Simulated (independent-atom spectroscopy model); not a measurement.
## LuCo₄Ge₂: ion backscattering

Material: LuCo₄Ge₂, density 9.638 g/cm³ (from a DFT-relaxed cell). Simulated ion backscattering from a thin film (Rutherford cross sections with L'Ecuyer screening, mean atomic weights, no energy loss or resonances); ideal resolution, and atoms about as light as the ion give no peak.

Conditions: 0.1 MeV ¹H ions, scattering angle 150°.

| energy (keV) | assignment | relative intensity | kinematic factor | cross section (b/sr) |
| --- | --- | --- | --- | --- |
| 93.8 | Co | 64.9 | 0.9382 | 104 |
| 95.0 | Ge | 45.1 | 0.9496 | 145 |
| 97.9 | Lu | 100.0 | 0.9787 | 642 |
